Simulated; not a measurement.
CaGaGeH:
```cif
data_HCaGaGe
_chemical_formula_sum 'Ca1 Ga1 Ge1 H1'
_space_group_name_H-M_alt 'P3m1'
_space_group_IT_number 156
_space_group_name_Hall 'P 3 -2"'
_cell_length_a 4.15333
_cell_length_b 4.15333
_cell_length_c 4.78969
_cell_angle_alpha 90.000
_cell_angle_beta 90.000
_cell_angle_gamma 120.000
loop_
_atom_site_label
_atom_site_type_symbol
_atom_site_symmetry_multiplicity
_atom_site_Wyckoff_symbol
_atom_site_fract_x
_atom_site_fract_y
_atom_site_fract_z
_atom_site_occupancy
Ca1 Ca 1 b 0.33333 0.66667 0.99965 1
Ga1 Ga 1 a 0.00000 0.00000 0.56464 1
Ge1 Ge 1 c 0.66667 0.33333 0.42473 1
H1 H 1 a 0.00000 0.00000 0.92978 1
```

Relaxed at zero pressure with PBE in a plane-wave PAW code.

Task: The volume is lowered by 3 % and shape and atoms relax at that volume. What pressure results, and how do the axes share the change?

Result: 1.5 GPa; a -0.6 %, b -0.6 %, c -1.8 %; the energy rises by 2 meV/atom.

Task: Give the new structure.

Result: 
Space group P3m1 (No. 156); a = b = 4.127 Å, c = 4.704 Å, α = β = 90.00°, γ = 120.00°

```tsv
atom	site	symmetry	x	y	z
Ca	1b	3m.	0.3333	0.6667	0.9980
Ga	1a	3m.	0.0000	0.0000	0.5639
Ge	1c	3m.	0.6667	0.3333	0.4230
H	1a	3m.	0.0000	0.0000	0.9339
```

The phase is kept; no other phase was compared at this pressure.

The first step of the workflow began from a Materials Project structure, measured or hypothetical; the Crystallography Open Database files this formula in space group No. 156, but the cells were not matched. Its standing as an ambient phase is unchecked. The cell was relaxed with PBE under the symmetry of its start; whether a distortion lowers the energy is not shown.

Potentials: the later of the program's two PAW sets.
